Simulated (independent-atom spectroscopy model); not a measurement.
**X-ray reflectivity of SrTiO₃ / CaF₂ / Si**

Simulated: specular X-ray reflectivity by Parratt recursion with Névot-Croce roughness and Henke factors; no beam divergence or background; θ is the grazing angle of incidence, not 2θ. Photon energy 8047.8 eV; layers from the top.

```tsv
layer	density (g/cm³)	thickness (nm)	roughness of its top (nm)
SrTiO₃	4.74	8.51	0.49
CaF₂	2.81	10.6	0.66
Si	2.33	substrate	0.6
```

(θ (°), log₁₀ R): (0.100, -0.01), (0.150, -0.02), (0.200, -0.04), (0.250, -0.17), (0.300, -0.46), (0.350, -0.81), (0.400, -1.09), (0.450, -1.41), (0.500, -1.90), (0.550, -2.48), (0.600, -2.68), (0.650, -2.67), (0.700, -2.72), (0.750, -2.73), (0.800, -2.72), (0.850, -2.79), (0.900, -3.00), (0.950, -3.31), (1.000, -3.61), (1.050, -3.76), (1.100, -3.88), (1.150, -3.97), (1.200, -3.91), (1.250, -3.81), (1.300, -3.82), (1.350, -3.95), (1.400, -4.15), (1.450, -4.34), (1.500, -4.48), (1.550, -4.65), (1.600, -4.86), (1.650, -4.90), (1.700, -4.79), (1.750, -4.74), (1.800, -4.81), (1.850, -4.94), (1.900, -5.06), (1.950, -5.16), (2.000, -5.30), (2.050, -5.52)

The reflectivity stays below one half from 0.3° on. Away from its ends the grid shows 2 minima deeper than 0.02 in log₁₀ R, and log₁₀ R is -5.5 at 2.05°.
